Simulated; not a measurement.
AlN: a form to analyse

```cif
data_Al4N4
_chemical_formula_sum 'Al4 N4'
_space_group_name_H-M_alt 'P42/mnm'
_space_group_IT_number 136
_space_group_name_Hall '-P 4n 2n'
_cell_length_a 5.32952
_cell_length_b 5.32952
_cell_length_c 3.12193
_cell_angle_alpha 90.000
_cell_angle_beta 90.000
_cell_angle_gamma 90.000
loop_
_atom_site_label
_atom_site_type_symbol
_atom_site_symmetry_multiplicity
_atom_site_Wyckoff_symbol
_atom_site_fract_x
_atom_site_fract_y
_atom_site_fract_z
_atom_site_occupancy
Al1 Al 4 g 0.17697 0.17697 0.50000 1
N1 N 4 f 0.31542 0.31542 0.00000 1
```

List the strongest reflections for neutron radiation (λ = 1.5401 Å).

Simulated powder pattern, neutron, λ = 1.5401 Å (kinematic, ideal powder, no thermal factors, coherent scattering alone; the 30 strongest lines at most, above 1 %, up to 2θ = 90°):

```tsv
2θ (°)	I/Imax (%)	hkl
23.58	8.3	(110)
33.22	51	(101)
33.59	65	(200)
37.36	39	(111)
37.70	21	(210)
47.97	23	(211)
48.24	15	(220)
54.38	20	(310)
57.02	5.9	(221)
59.12	28	(002)
59.83	100	(301)
62.56	6.3	(311)
62.79	1.9	(320)
64.55	2.8	(112)
69.74	39	(202)
70.40	69	(321)
72.27	15	(212)
73.13	16	(410)
75.61	33	(330)
79.67	14	(222)
84.51	22	(312)
87.52	15	(421)
```

Relaxed structure: PBE, not spin-polarised, no dispersion term. The cell is a decorated prototype, which may or may not be a known phase. (spglib and pymatgen; tolerance 0.01 Å.)
